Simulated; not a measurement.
The relaxed structure here is a generated cell of Rh: the first start was made by placing the elements on the sites of a structure type, and the end was not matched to a known phase here, so it may be hypothetical. Known forms of Rh include space group No. 225.

A relaxed structure of Rh. Level of theory: PBEsol (plane waves to 420 eV, PAW, scalar-relativistic).

```xyz
2
Lattice="2.6876 0.0000 0.0000 -1.3438 2.3275 0.0000 0.0000 0.0000 4.3346" Properties=species:S:1:pos:R:3 pbc="T T T"
Rh     0.0000     1.5517     1.0836
Rh     1.3438     0.7758     3.2509
```

Find the space group and the Wyckoff positions (tolerance 0.01 Å).

Space group P6₃/mmc (No. 194); a = 2.688 Å, b = 2.688 Å, c = 4.335 Å, α = 90.00°, β = 90.00°, γ = 120.00°

| atom | site | symmetry | x | y | z |
|---|---|---|---|---|---|
| Rh | 2c | -6m2 | 0.3333 | 0.6667 | 0.2500 |

This is the hcp (Mg type).

Give the shortest distances between elements (the closest pairs, up to four, under 3.6 Å).

Rh–Rh 2.67 Å.

| Item | Value |
|---|---|
| Volume per atom | 13.56 Å³ |
| Density | 12.60 g/cm³ |
| Band gap | zero (metallic) |
| Density of states at the Fermi level | about 1.6 states/eV/atom (0.05 eV Fermi–Dirac broadening, 20×20×11 k-mesh) |

No spin polarisation in the result.

The run could not lose the symmetry of its start: the end is stationary, and may be a saddle point rather than a minimum.

It was reached from a disturbed copy of a P6/mmm (No. 191) cell (AFLOW prototype A_hP1_191_a (A_f, as in Sn)), against which it lies -0.51 eV/atom.
